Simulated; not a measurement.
Relaxed-ion elastic tensor of MgSnN2 in space group Pna2_1 (No. 33; Mg on 4a, Sn on 4a, N on 4a, N on 4a) in GPa (Voigt order), the unnamed program at the PBEsol level (PAW); density 5.10 g/cm³, 13.93 Å³ per atom.

```
 220  97.5  78.3   0.0   0.0   0.0
97.5   207  80.0   0.0   0.0   0.0
78.3  80.0   207   0.0   0.0   0.0
 0.0   0.0   0.0  60.2   0.0   0.0
 0.0   0.0   0.0   0.0  55.4   0.0
 0.0   0.0   0.0   0.0   0.0  63.3
```

Q: Is the crystal mechanically stable?

A: Yes: the smallest eigenvalue of C is 55.4 GPa.

Q: Work out the Voigt, Reuss and Hill averages.

A: K_V = 127, K_R = 127, K_H = 127; G_V = 61.0, G_R = 60.6, G_H = 60.8 GPa.

Q: Give Young's modulus, Poisson's ratio, Pugh's ratio and the universal anisotropy index.

A: E = 9KG/(3K + G) = 157 GPa; ν = 0.29; K/G = 2.09 (ductile by the Pugh limit of 1.75); A_U = 5G_V/G_R + K_V/K_R − 6 = 0.03.

Q: Estimate the sound speeds and the Debye temperature.

A: v_l = √((K + 4G/3)/ρ) = 6390 m/s, v_t = √(G/ρ) = 3450 m/s, mean 3860 m/s; Θ = (h/k)(3n/4πV)^(1/3) v_m = 477 K.

Q: Solve the Christoffel equation for the three sound speeds along x, y, z.

A: Eigenvalues of C_ijkl n_j n_l equal ρv² (piezoelectric stiffening left out). In km/s, slowest first: x 3.30, 3.53, 6.57; y 3.44, 3.53, 6.38; z 3.30, 3.44, 6.37.

Q: How much does each axis shrink under pressure?

A: Linear compressibilities β_i = Σ_j S_ij (j = 1 to 3): x 2.4, y 2.6, z 3.0 per TPa.

The PBEsol relaxation kept the symmetry of its start. Spin–orbit coupling is left out wherever it is not named.

Potentials: the later of the program's two PAW sets.
